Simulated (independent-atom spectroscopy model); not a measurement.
Model calculation of the refractive index n = 1 − δ + i β from Henke atomic scattering factors, independent atoms; the tables cover 30 eV to 30 keV.

The intended calculation: Li₄Ti₃Cr₃W₂O₁₆, density 5.198 g/cm³, photon energy 6930.3 eV.

Question: This was typed. What does the program do?

```yaml
formula: Li4Ti3Cr3W2O16
density: -5.198   # g/cm3
photon_energy: 6930.3   # eV
```

Answer: It refuses the input: density must be positive. The density has a minus sign. The sound input gives δ = 1.964e-05 and β = 1.502e-06.
